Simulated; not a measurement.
hypothetical SnO₂ (space group P4_2/nmc)

```xyz
6
Lattice="3.5578 0.0000 0.0000 0.0000 3.5578 0.0000 0.0000 0.0000 5.4027" Properties=species:S:1:pos:R:3 pbc="T T T"
Sn     0.0000     0.0000     0.0000
Sn     1.7789     1.7789     2.7013
O      0.0000     1.7789     0.9834
O      0.0000     1.7789     3.6847
O      1.7789     0.0000     1.7180
O      1.7789     0.0000     4.4193
```

Equation-of-state scan: isotropic scaling of the cell above, V₀ being its volume. The atoms relax within the cell's symmetry.

Computed with PBEsol (plane waves to 420 eV, PAW, scalar-relativistic). k mesh 9×9×6 (Γ-centred), Fermi-Dirac smearing 0.05 eV. Energies are smeared free energies. Compression counts positive. With the shape held, the modulus is that of even scaling; a crystal free to change shape is softer. SnO2 was placed on the given prototype; in this space group it isn't among the measured cells at hand, so it is a hypothetical phase, unless it forms under other conditions; the measured ambient cells at hand have space group No. 136. SnO2 was relaxed with its symmetry unable to fall. The zero of ΔE is the relaxed starting cell.

```
V (Å³/atom)  ΔE (meV/atom)
-----------  -------------
9.574                219.9
10.030               113.2
10.486                46.2
10.942                10.6
11.398                 0.0
11.853                 9.1
12.309            withheld
12.765                70.7
13.221               117.1
```

Question: Fit a third-order Birch-Murnaghan form (E₀, V₀, B₀, B₀′ free) to the given rows and predict ΔE at V = 12.309.

Answer: Least squares on the 8 given rows: ΔE = E₀ + (9V₀B₀/16)·y²·[2 + (B₀′ − 4)y], y = (V₀/V)^(2/3) − 1, with V₀ = 11.399 Å³/atom, B₀ = 171.8 GPa (160.2 GPa = 1 eV/Å³; the term in eV is multiplied by 1000), B₀′ = 4.83, E₀ = 0.07 meV/atom; root-mean-square residual 0.10 meV/atom. At 12.309 the fit gives 33.6 meV/atom; the calculation gives 33.8 meV/atom, so the interpolation is off by -0.2 (-0.6 %). For the pressure the fit gives -11.0 GPa against the computed -11.0 GPa.

(Under strain, the slope of the energy per volume gives the stress and its curvature an elastic modulus.)
